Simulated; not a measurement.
Relaxed ZrN (rock salt):

```
CELL_PARAMETERS angstrom
      0.00000     2.29761     2.29761
      2.29761     0.00000     2.29761
      2.29761     2.29761     0.00000
ATOMIC_POSITIONS crystal
  N  0.00000 0.00000 0.00000
  Zr 0.50000 0.50000 0.50000
```

Scan: atom 1 (N, nearest neighbour Zr at 2.298 Å; its periodic images, 3.2 Å or more away, move with it) is displaced along Cartesian x, direction (1.000, 0.000, 0.000) in Cartesian axes, by s. The other atoms stay.

Method: PBE (plane waves to 420 eV, PAW, scalar-relativistic). k mesh 14×14×14 (Γ-centred), Fermi-Dirac smearing 0.05 eV. E stands for the smeared free energy. Left out: 4 of 11 points, with atoms too close for the PAW data. With partly filled bands, energies and forces of such displacements shift with the k mesh and the smearing. The PAW data are the program's earlier set. ZrN is run without spin polarisation. ZrN was relaxed with its symmetry unable to fall. The zero of ΔE is the undisplaced structure. The last digit holds for this mesh only.

```tsv
s (Å)	ΔE (meV/cell)
-0.414	956.3
-0.276	396.6
-0.138	96.5
0.000	0.0
0.138	96.5
0.276	396.6
0.414	956.3
```

Problem. What force constant k = d²E/ds² at s = 0 does the table give?

Solution. 10 eV/Å². It is the second difference of the nearest points, corrected with the next pair.

Problem. With k = 9.89 eV/Å² from the forces, is the well harmonic out to s = 0.414 Å?

Solution. ½ks² = 848 meV/cell against the computed 956 meV/cell, so the well is stiffer than harmonic there.

(For displaced atoms, the force is minus the slope of the energy, and its curvature is a force constant, which sets phonon frequencies.)
